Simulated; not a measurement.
NiO (nearly rock salt, R-3m) under volume change, plane-wave PAW PBE, shape and atoms relaxed at each volume.

```tsv
V (Å³/atom)	E − E(relaxed) (meV/atom)	P (GPa)
8.381	53.5	22.57
8.657	22.4	13.76
8.933	5.3	6.31
9.210	0.0	0.00
9.486	___	___
9.762	___	___
10.039	38.4	-13.70
```

### Question
What belongs in the gaps?

### Answer

- 9.486, E − E(relaxed) (meV/atom): 4.7
- 9.486, P (GPa): -5.34
- 9.762, E − E(relaxed) (meV/atom): 18.0
- 9.762, P (GPa): -9.87

### Question
What does a third-order Birch–Murnaghan fit give for V₀, B₀ and B′?

### Answer
V₀ = 9.21 Å³/atom, B₀ = 193 GPa, B′ = 4.5.

The cell lies within 0.08 Å of space group Fm-3m (rock salt), so the lower symmetry may be a remainder of the relaxation or due to the spin order. Symmetry was held in the PBE relaxation, as lowered by the spin order. Magnetic state: antiferromagnetic, chosen from 3 collinear starts compared on coarse meshes (ties went to the first, and starts can fall back to one state), not a proven ground state. Textbook magnetic order: antiferromagnetic. No Hubbard U is applied.

Potentials: the later of the program's two PAW sets.
